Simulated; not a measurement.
Crystals of one structure type (CdI2 type), relaxed and computed with r²SCAN+D4 (plane waves, PAW).

```
crystal  a (Å)  V (Å³/atom)  B₀ by P(V) fit (GPa)  gap (eV)  ΔH_f (eV/atom)
-------  -----  -----------  --------------------  --------  --------------
TiS2     3.415        19.49                  28.3      0.17           -1.52
ZrS2     3.680        23.20                  23.3      1.26           -1.81
SnS2     3.663        23.27                  22.2      1.79           -0.52
HfS2         …            …                     …         …               …
TaS2     3.370        19.71                  31.4      none           -1.20
```

### Question
What belongs in the gaps?

### Answer

- HfS2, a (Å): 3.637
- HfS2, V (Å³/atom): 22.78
- HfS2, B₀ by P(V) fit (GPa): 23.2
- HfS2, gap (eV): 1.43
- HfS2, ΔH_f (eV/atom): -1.82

Not the usual ambient phase: TaS2, CdI2 type. All cells were relaxed under the symmetry of their starts (and spin orders); stability against distortions was not tested throughout. Rows with no word on spin ran without spin polarisation. Spin–orbit coupling is left out wherever it is not named.

Potentials: the later of the program's two PAW sets.

Formation energies count from the lowest solids of the elements computed at the same level, not from gases.
